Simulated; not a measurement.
## Be2H: balancing the decomposition

All numbers below come from DFT PBE, scalar-relativistic, plane waves, PAW. Settings: cutoff 420 eV, Γ-centred meshes spaced at most about 0.3 Å⁻¹, and about 0.25 Å⁻¹ or finer for metals (2π included), Gaussian smearing. No spin polarisation.

Formation energies are uncorrected and refer to the elements' standard structures at the same level (H₂ as a molecule).

Temperature and zero-point effects are left out. No dispersion correction is applied, so the spacing and binding between layers, chains or molecules are poorly described (Be2H P6/mmm). With hydrogen, zero-point motion can shift formation energies by some tens of meV/atom.

A trial structure of Be2H (reached from: random cell; relaxed: space group P6/mmm (No. 191), a = 4.267 Å, c = 8.047 Å) has a formation energy of 0.528 eV/atom. It holds H–H pairs as short as in free H₂ molecules (shortest 0.75 Å). At its composition the lowest mixture among the elements and 1 reference phase computed alike (others may be missing) consists of these:

| phase | source | ΔE_f (eV/atom) |
| --- | --- | --- |
| Be (solid) | element | 0.000 |
| BeH2 (Ibam) | Materials Project | -0.053 |

Problem. Write the balanced decomposition and find its energy per atom, per formula unit and per mole of formula units.

Solution. Balancing Be and H gives 2 Be2H → 3 Be + BeH2. The left side holds 6 atoms, and the products take 3/6 (Be) and 3/6 (BeH2) of them. The mixture therefore lies at 3/6 × (0.000) + 3/6 × (-0.053) = -0.027 eV/atom. The reaction energy is -0.027 − (0.528) = -0.555 eV/atom. Times 3 atoms that is -1.665 eV per Be2H, and times 96.485 it is -161 kJ per mole of Be2H. Decomposition is downhill, so the trial structure is unstable against this mixture.
